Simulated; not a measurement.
Two inputs for FePt

Cell: a COD entry.

```xyz
2
Lattice="2.7235 0.0000 0.0000 0.0000 2.7235 0.0000 0.0000 0.0000 3.7200" Properties=species:S:1:pos:R:3 pbc="T T T"
Fe    0.0000    0.0000    0.0000
Pt    1.3618    1.3618    1.8600
```

Sites (sets of like atoms) are named by element and the number of their first atom in this list.

Reference run. Method: Kohn–Sham DFT, PBE, plane waves and PAW, scalar-relativistic, collinear spin, 420 eV cutoff, Γ-centred 12×12×9 k-points, Fermi–Dirac smearing 0.05 eV. Start moments as typed (μB): 3 on each Fe, none on the rest.

Question: The input is changed as follows: `kpoints.mp_grid.grid`: [12, 12, 9] → [15, 15, 11]; `hamiltonian.pseudopotentials`: {kind: paw} → {kind: paw_fr}; `magnetization`: {spin_polarized: true} → {noncollinear: true, spin_orbit: true}. What happens to V_zz (10²¹ V/m²) and η?

Answer: 

| site | atom | V_zz reference | η reference | V_zz changed | η changed |
| --- | --- | --- | --- | --- | --- |
| Fe | 1 | 1.98 | 0.00 | 1.95 | 0.00 |
| Pt | 2 | 3.72 | 0.00 | 2.61 | 0.00 |

The largest change of V_zz is on Pt, from 3.72 to 2.61. In per cent, |V_zz| changes by -30 on Pt (all sites that start above 2). The absolute magnetisation of the cell goes from 3.5 to 3.4 μB. SCF iterations: 11 and 15. New warnings: stress scf threshold loose.

On the reference run: With no gap above 0.1 eV, as in a metal, the gradients can converge slowly in k. Spin–orbit coupling is left out, which by the program's warning shifts gradients at and beside heavy atoms such as Pt by some per cent, and by up to a factor of two. With these PAW files V_zz is typically within 2 to 3 % of all-electron values, but misses above 10 % occur on Fe. The magnetic order is the one that the run reached from its start moments, not necessarily the measured one.

Cost: of two timed runs behind this (inputs of 2 atoms), the shorter took 20 s of wall time and the longer 2.7 min, on one thread of Arm Neoverse V2. Launch command: `dft run input.yaml --threads 1 --pin off --max-ram 3072MiB --backend cpu --events-out ev --progress --plain --runs-dir out`. The hosts were shared with other jobs. The program was a development build.
